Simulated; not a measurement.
Consider the following.

Sb₂Au:
```cif
data_Au4Sb8
_chemical_formula_sum 'Au4 Sb8'
_space_group_name_H-M_alt 'Fm-3m'
_space_group_IT_number 225
_space_group_name_Hall '-F 4 2 3'
_cell_length_a 6.83705
_cell_length_b 6.83705
_cell_length_c 6.83705
_cell_angle_alpha 90.000
_cell_angle_beta 90.000
_cell_angle_gamma 90.000
loop_
_atom_site_label
_atom_site_type_symbol
_atom_site_symmetry_multiplicity
_atom_site_Wyckoff_symbol
_atom_site_fract_x
_atom_site_fract_y
_atom_site_fract_z
_atom_site_occupancy
Au1 Au 4 a 0.00000 0.00000 0.00000 1
Sb1 Sb 8 c 0.25000 0.25000 0.25000 1
```
(The calculation used a cell of 3 atoms; values per cell refer to that cell.)

This is the r²SCAN-relaxed structure.

Task: All from plane-wave PAW r²SCAN, unless another level is named. Estimate the bulk modulus (Birch–Murnaghan fit).

Result: 78.0 GPa.

Task: Give the highest zone-centre frequency.

Result: 88 cm⁻¹.

The workflow started from an entry of the Crystallography Open Database (COD), which files this formula under 2 space groups. This cell is of the fluorite type, whereas the known ambient phase of AuSb₂ (aurostibite) has the pyrite structure. Symmetry was held in the r²SCAN relaxation. At this level the phase is mechanically unstable. Its shear constant C₄₄ is negative, so the cell is held only by symmetry and isn't metastable. Its formation energy is positive at this level. As this level gives no gap, phonon frequencies hold no LO–TO term and depend on the k-mesh and smearing (Fermi–Dirac, 0.1 eV here). Spin–orbit coupling is left out wherever it is not named.

Potentials: the later of the program's two PAW sets.
